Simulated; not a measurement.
Here is the system:

ZnGeN2:
```yaml
crystal:
  lattice:
    - [5.44656, 0.00000, 0.00000]
    - [0.00000, 6.42500, 0.00000]
    - [0.00000, 0.00000, 5.18772]
  atoms:
    - { symbol: Zn, position: [0.58364, 0.87543, 0.99940] }
    - { symbol: Zn, position: [0.41636, 0.12457, 0.49940] }
    - { symbol: Zn, position: [0.91636, 0.37543, 0.49940] }
    - { symbol: Zn, position: [0.08364, 0.62457, 0.99940] }
    - { symbol: Ge, position: [0.07666, 0.12542, 0.00025] }
    - { symbol: Ge, position: [0.92334, 0.87458, 0.50025] }
    - { symbol: Ge, position: [0.42334, 0.62542, 0.50025] }
    - { symbol: Ge, position: [0.57666, 0.37458, 0.00025] }
    - { symbol: N, position: [0.59786, 0.85967, 0.39240] }
    - { symbol: N, position: [0.40214, 0.14033, 0.89240] }
    - { symbol: N, position: [0.90214, 0.35967, 0.89240] }
    - { symbol: N, position: [0.09786, 0.64033, 0.39240] }
    - { symbol: N, position: [0.56607, 0.38996, 0.35894] }
    - { symbol: N, position: [0.43393, 0.61004, 0.85894] }
    - { symbol: N, position: [0.93393, 0.88996, 0.85894] }
    - { symbol: N, position: [0.06607, 0.11004, 0.35894] }
```

This is the r²SCAN-relaxed structure.

Q: All from the unnamed program at the r²SCAN level (PAW), unless another level is named. Predict the band gap.

A: 2.29 eV (direct).

Q: Next, the formation energy from the elements (no fitted shifts)?

A: -0.33 eV/atom.

Q: Give the valence-band maximum.

A: at Γ.

Space group Pna2_1. The r²SCAN relaxation kept the symmetry of its start. The references are the lowest solids computed at this level, not always the standard phases (solids in place of the gases). Spin–orbit coupling is left out wherever it is not named.

Potentials: the earlier of the program's two PAW sets.
